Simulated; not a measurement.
Geometry optimisation: input, command and trajectory.

```yaml
crystal:
  lattice:
    - [6.6002367169, -3.6626292367, 0.0]
    - [6.6002367169, 3.6626292367, 0.0]
    - [-2.7461303196, 0.0, 7.055375809]
  atoms:
    - { symbol: Zn, position: [0.25917327, 0.65540843, 0.81124822] }
    - { symbol: Zn, position: [0.74082673, 0.34459157, 0.18875178] }
    - { symbol: Zn, position: [0.34459157, 0.74082673, 0.18875178] }
    - { symbol: Zn, position: [0.65540843, 0.25917327, 0.81124822] }
    - { symbol: Zn, position: [0.67634594, 0.32365406, 0.5] }
    - { symbol: Zn, position: [0.32365406, 0.67634594, 0.5] }
    - { symbol: Zn, position: [0.16946413, 0.16946413, 0.28320698] }
    - { symbol: Zn, position: [0.83053587, 0.83053587, 0.71679302] }
    - { symbol: Zn, position: [0.02142547, 0.02142547, 0.675139] }
    - { symbol: Zn, position: [0.97857453, 0.97857453, 0.324861] }
    - { symbol: Zn, position: [0.64948783, 0.64948783, 0.7740426] }
    - { symbol: Zn, position: [0.35051217, 0.35051217, 0.2259574] }
    - { symbol: Zn, position: [0.31466502, 0.31466502, 0.87649946] }
    - { symbol: Zn, position: [0.68533498, 0.68533498, 0.12350054] }
    - { symbol: Zn, position: [0.97675264, 0.33701208, 0.96197112] }
    - { symbol: Zn, position: [0.02324736, 0.66298792, 0.03802887] }
    - { symbol: Zn, position: [0.66298792, 0.02324736, 0.03802887] }
    - { symbol: Zn, position: [0.33701208, 0.97675264, 0.96197112] }
    - { symbol: Zn, position: [0.00195783, 0.38169054, 0.59821806] }
    - { symbol: Zn, position: [0.99804217, 0.61830946, 0.40178194] }
    - { symbol: Zn, position: [0.61830946, 0.99804217, 0.40178194] }
    - { symbol: Zn, position: [0.38169054, 0.00195783, 0.59821806] }
    - { symbol: Ni, position: [0.34259186, 0.34259186, 0.55359843] }
    - { symbol: Ni, position: [0.65740814, 0.65740814, 0.44640157] }
    - { symbol: Ni, position: [0.0, 0.0, 0.0] }
basis:
  ecutwfc: 420
kpoints:
  mp_grid: { grid: [4, 4, 4] }
hamiltonian:
  xc: pbe
scf:
  occupations: { method: gaussian, width: 0.1 }
  lower_state_search: "off"
output:
  forces: true
  stress: true
  eigenvalues: true
relax:
  adjacent_minimum: "off"
  f_tol: 0.04
  max_steps: 70
  cell: { stress_tol: 0.4 }
```

```bash
dft run input.yaml --threads 8 --pin off --max-ram 20480MiB --backend cpu --events-out ev --progress --plain --runs-dir out
```

These are results of an electronic-structure code, DFT PBE, scalar-relativistic, plane waves, PAW, not measurements.

Of 4 frames 4 are shown, positions in Å and forces in eV/Å; the SCF threshold varies from step to step. Steps run on the plane waves of an earlier cell, with a Pulay correction in the pressure. The basis is chosen afresh for the last frame, the zero of the energies, and at times for earlier ones too; energy and pressure step there, also at an unchanged geometry.

```xyz
25
Lattice="6.6002 -3.6626 0.0000 6.6002 3.6626 0.0000 -2.7461 0.0000 7.0554" Properties=species:S:1:pos:R:3:forces:R:3 pbc="T T T" step=1 free_energy_over_end_meV_per_atom=8.31 pressure_GPa=4.56
Zn    3.8087    1.4513    5.7237    0.0459   -0.0550    0.0438
Zn    6.6457   -1.4513    1.3317   -0.0459    0.0550   -0.0438
Zn    6.6457    1.4513    1.3317   -0.0459   -0.0550   -0.0438
Zn    3.8087   -1.4513    5.7237    0.0459    0.0550    0.0438
Zn    5.2272   -1.2918    3.5277    0.0000   -0.0402    0.0000
Zn    5.2272    1.2918    3.5277    0.0000    0.0402    0.0000
Zn    1.4593    0.0000    1.9981   -0.0030    0.0000    0.0056
Zn    8.9951    0.0000    5.0572    0.0030    0.0000   -0.0056
Zn   -1.5712    0.0000    4.7634    0.0255    0.0000   -0.0678
Zn   12.0255    0.0000    2.2920   -0.0255    0.0000    0.0678
Zn    6.4479    0.0000    5.4612   -0.0600    0.0000    0.0461
Zn    4.0064    0.0000    1.5942    0.0600    0.0000   -0.0461
Zn    1.7467    0.0000    6.1840    0.0014    0.0000    0.0852
Zn    8.7076    0.0000    0.8713   -0.0014    0.0000   -0.0852
Zn    6.0295   -2.3431    6.7871    0.0386    0.0376    0.0153
Zn    4.4249    2.3431    0.2683   -0.0386   -0.0376   -0.0153
Zn    4.4249   -2.3431    0.2683   -0.0386    0.0376   -0.0153
Zn    6.0295    2.3431    6.7871    0.0386   -0.0376    0.0153
Zn    0.8894    1.3908    4.2207   -0.0489   -0.0287    0.0243
Zn    9.5650   -1.3908    2.8347    0.0489    0.0287   -0.0243
Zn    9.5650    1.3908    2.8347    0.0489   -0.0287   -0.0243
Zn    0.8894   -1.3908    4.2207   -0.0489    0.0287    0.0243
Ni    3.0021    0.0000    3.9058   -0.0056    0.0000    0.0341
Ni    7.4522    0.0000    3.1495    0.0056    0.0000   -0.0341
Ni    0.0000    0.0000    0.0000    0.0000    0.0000    0.0000
25
Lattice="6.6667 -3.6997 -0.0005 6.6667 3.6997 -0.0005 -2.7743 0.0000 7.1115" Properties=species:S:1:pos:R:3:forces:R:3 pbc="T T T" step=2 free_energy_over_end_meV_per_atom=1.34 pressure_GPa=1.52
Zn    3.8473    1.4637    5.7696    0.0284   -0.0243    0.0173
Zn    6.7117   -1.4637    1.3409   -0.0284    0.0243   -0.0173
Zn    6.7117    1.4637    1.3409   -0.0284   -0.0243   -0.0173
Zn    3.8473   -1.4637    5.7696    0.0284    0.0243    0.0173
Zn    5.2795   -1.3032    3.5553    0.0000   -0.0310    0.0000
Zn    5.2795    1.3032    3.5553    0.0000    0.0310    0.0000
Zn    1.4740    0.0000    2.0134   -0.0030    0.0000   -0.0042
Zn    9.0851    0.0000    5.0971    0.0030    0.0000    0.0042
Zn   -1.5893    0.0000    4.8011    0.0129    0.0000   -0.0373
Zn   12.1484    0.0000    2.3095   -0.0129    0.0000    0.0373
Zn    6.5140    0.0000    5.5014   -0.0298    0.0000    0.0261
Zn    4.0451    0.0000    1.6091    0.0298    0.0000   -0.0261
Zn    1.7656    0.0000    6.2345   -0.0055    0.0000    0.0480
Zn    8.7935    0.0000    0.8760    0.0055    0.0000   -0.0480
Zn    6.0883   -2.3655    6.8420    0.0236    0.0215    0.0069
Zn    4.4708    2.3655    0.2685   -0.0236   -0.0215   -0.0069
Zn    4.4708   -2.3655    0.2685   -0.0236    0.0215   -0.0069
Zn    6.0883    2.3655    6.8420    0.0236   -0.0215    0.0069
Zn    0.8992    1.4049    4.2501   -0.0292   -0.0151    0.0124
Zn    9.6599   -1.4049    2.8605    0.0292    0.0151   -0.0124
Zn    9.6599    1.4049    2.8605    0.0292   -0.0151   -0.0124
Zn    0.8992   -1.4049    4.2501   -0.0292    0.0151    0.0124
Ni    3.0302    0.0000    3.9372   -0.0067    0.0000    0.0156
Ni    7.5289    0.0000    3.1733    0.0067    0.0000   -0.0156
Ni    0.0000    0.0000    0.0000    0.0000    0.0000    0.0000
25
Lattice="6.6987 -3.7183 0.0026 6.6987 3.7183 0.0026 -2.7843 0.0000 7.1407" Properties=species:S:1:pos:R:3:forces:R:3 pbc="T T T" step=3 free_energy_over_end_meV_per_atom=0.43 pressure_GPa=0.12
Zn    3.8720    1.4680    5.7974    0.0111   -0.0074    0.0032
Zn    6.7410   -1.4680    1.3484   -0.0111    0.0074   -0.0032
Zn    6.7410    1.4680    1.3484   -0.0111   -0.0074   -0.0032
Zn    3.8720   -1.4680    5.7974    0.0111    0.0074    0.0032
Zn    5.3065   -1.3108    3.5729    0.0000   -0.0106    0.0000
Zn    5.3065    1.3108    3.5729    0.0000    0.0106    0.0000
Zn    1.4819    0.0000    2.0217   -0.0009    0.0000   -0.0032
Zn    9.1311    0.0000    5.1241    0.0009    0.0000    0.0032
Zn   -1.5943    0.0000    4.8199    0.0011    0.0000   -0.0058
Zn   12.2073    0.0000    2.3259   -0.0011    0.0000    0.0058
Zn    6.5461    0.0000    5.5266   -0.0096    0.0000    0.0013
Zn    4.0669    0.0000    1.6192    0.0096    0.0000   -0.0013
Zn    1.7776    0.0000    6.2653   -0.0010    0.0000    0.0102
Zn    8.8354    0.0000    0.8804    0.0010    0.0000   -0.0102
Zn    6.1214   -2.3761    6.8748    0.0046    0.0037    0.0027
Zn    4.4916    2.3761    0.2710   -0.0046   -0.0037   -0.0027
Zn    4.4916   -2.3761    0.2710   -0.0046    0.0037   -0.0027
Zn    6.1214    2.3761    6.8748    0.0046   -0.0037    0.0027
Zn    0.9039    1.4108    4.2679   -0.0049   -0.0043    0.0017
Zn    9.7091   -1.4108    2.8779    0.0049    0.0043   -0.0017
Zn    9.7091    1.4108    2.8779    0.0049   -0.0043   -0.0017
Zn    0.9039   -1.4108    4.2679   -0.0049    0.0043    0.0017
Ni    3.0450    0.0000    3.9561   -0.0080    0.0000    0.0033
Ni    7.5680    0.0000    3.1896    0.0080    0.0000   -0.0033
Ni    0.0000    0.0000    0.0000    0.0000    0.0000    0.0000
25
Lattice="6.6987 -3.7183 0.0026 6.6987 3.7183 0.0026 -2.7843 0.0000 7.1407" Properties=species:S:1:pos:R:3:forces:R:3 pbc="T T T" step=4 free_energy_over_end_meV_per_atom=0.00 pressure_GPa=0.12
Zn    3.8720    1.4680    5.7974    0.0110   -0.0076    0.0030
Zn    6.7410   -1.4680    1.3484   -0.0110    0.0076   -0.0030
Zn    6.7410    1.4680    1.3484   -0.0110   -0.0076   -0.0030
Zn    3.8720   -1.4680    5.7974    0.0110    0.0076    0.0030
Zn    5.3065   -1.3108    3.5729    0.0000   -0.0101    0.0000
Zn    5.3065    1.3108    3.5729    0.0000    0.0101    0.0000
Zn    1.4819    0.0000    2.0217   -0.0005    0.0000   -0.0033
Zn    9.1311    0.0000    5.1241    0.0005    0.0000    0.0033
Zn   -1.5943    0.0000    4.8199    0.0011    0.0000   -0.0058
Zn   12.2073    0.0000    2.3259   -0.0011    0.0000    0.0058
Zn    6.5461    0.0000    5.5266   -0.0094    0.0000    0.0013
Zn    4.0669    0.0000    1.6192    0.0094    0.0000   -0.0013
Zn    1.7776    0.0000    6.2653   -0.0009    0.0000    0.0099
Zn    8.8354    0.0000    0.8804    0.0009    0.0000   -0.0099
Zn    6.1214   -2.3761    6.8748    0.0045    0.0035    0.0027
Zn    4.4916    2.3761    0.2710   -0.0045   -0.0035   -0.0027
Zn    4.4916   -2.3761    0.2710   -0.0045    0.0035   -0.0027
Zn    6.1214    2.3761    6.8748    0.0045   -0.0035    0.0027
Zn    0.9039    1.4108    4.2679   -0.0049   -0.0042    0.0015
Zn    9.7091   -1.4108    2.8779    0.0049    0.0042   -0.0015
Zn    9.7091    1.4108    2.8779    0.0049   -0.0042   -0.0015
Zn    0.9039   -1.4108    4.2679   -0.0049    0.0042    0.0015
Ni    3.0450    0.0000    3.9561   -0.0080    0.0000    0.0033
Ni    7.5680    0.0000    3.1896    0.0080    0.0000   -0.0033
Ni    0.0000    0.0000    0.0000    0.0000    0.0000    0.0000
```

The run took 100 s on 8 threads of Arm Neoverse V1, with other jobs on the host, peak memory 3.5 GiB.

The k mesh is coarse. Spin polarisation was left out, and a magnetic state may lie lower.